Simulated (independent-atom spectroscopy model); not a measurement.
Simulated ion backscattering from a thin film (Rutherford cross sections with L'Ecuyer screening, mean atomic weights, no energy loss or resonances); ideal resolution, and atoms about as light as the ion give no peak. Conditions: 0.2 MeV ¹H ions, scattering angle 165°.

Task: Which composition gives this spectrum?

```csv
energy (keV),relative intensity
169.9,2.2
181.2,12.4
192.8,100.0
```

In this model the signal per atom, relative to the largest, is 0.0674 for the peak at 169.9, 0.186 for the peak at 181.2, 1.00 for the peak at 192.8.

A. Ca₂MgAg₃
B. Ca₂MgAg₂
C. Ca₂MgAg₅
D. Ca₂MgAg

Result: A. Assignments: 169.9 Mg, 181.2 Ca, 192.8 Ag. Intensity over signal per atom gives Mg 2.2/0.0674 ≈ 33, Ca 12.4/0.186 ≈ 67, Ag 100.0/1.00 ≈ 100, in the ratio 1 : 2 : 3.
